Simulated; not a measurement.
**rocksalt-structured GdSe**

Method: PBE with spin–orbit coupling; two-component spinors; PAW, 420 eV, 10×10×10 k-mesh, Gaussian smearing of 0.05 eV; PAW files: the program's generated set soft_2.

```xyz
2
Lattice="0.0000 2.9276 2.9276 2.9276 0.0000 2.9276 2.9276 2.9276 0.0000" Properties=species:S:1:pos:R:3 pbc="T T T"
Gd    2.9276    2.9276    2.9276
Se    0.0000    0.0000    0.0000
```

The start was a prototype's sites filled with these elements; the Crystallography Open Database holds the compound in this structure.

Magnetic state: ferromagnetic, site spin moments Gd 6.42 μB, along [001] (Cartesian), which lowers the symmetry.

The cell is relaxed to zero pressure at this level.

The cell has space group Fm-3m (read at 0.01 Å). In it the stress is -0.01, -0.01, 0.03, 0.00, 0.00, 0.00 GPa and the largest force component 0.000 eV/Å. Each change below starts from this cell, without further relaxation. Stress is in GPa, positive in compression, in the order xx, yy, zz, yz, xz, xy; energies are counted from the cell above and are free energies with the smearing's entropy, which match forces and stress in a metal.

Q: What happens when atom 2 (Se) is moved by 0.05 Å along z?

A: The energy changes by 7.8 meV per cell, and the force on it along the shift is -0.311 eV/Å (−F/u = 6.22 eV/Å²). Stress: -0.02, -0.02, 0.27, 0.00, 0.00, 0.00.
| atom | Fx (eV/Å) | Fy | Fz |
| --- | --- | --- | --- |
| Gd1 | 0.000 | 0.000 | 0.311 |
| Se2 | 0.000 | 0.000 | -0.311 |
In a harmonic crystal the energy would rise by −½F·u = ½ × 6.22 × 0.05² eV = 7.8 meV, which matches.

Q: What stress follows from an engineering strain of -1 % in xz, atoms carried along?

A: -0.01, -0.01, 0.03, 0.00, 0.23, 0.00 GPa; the energy changes by 0.4 meV per cell.
The change of the stress over the strain gives a clamped-atom stiffness of about 23 GPa for this component.

Without a U the 4f levels of Gd lie too near the Fermi level, so their share of the states there, and what hangs on it, is overstated. Only parallel moments were tried, so the real magnetic order may be another.

On the Gd 4f shell the spin moment is 6.66 μB and the orbital moment 0.30 μB, parallel to it, 6.96 μB net (projected on atomic orbitals, along the moments' axis). The relaxed cell is 4 % larger in volume than the cell of this structure in the Crystallography Open Database (24.02 Å³/atom, 1963).

Time and hardware: 3 timed runs behind this (inputs of 2 atoms) took 35 s to 2.3 min of wall time each, on 4 threads of Arm Neoverse V1. Launch command: `dft run input.yaml --threads 4 --pin off --max-ram 8192MiB --backend cpu --events-out ev --progress --plain --runs-dir out`. The hosts were shared, so the times are rough. The program was a development build.
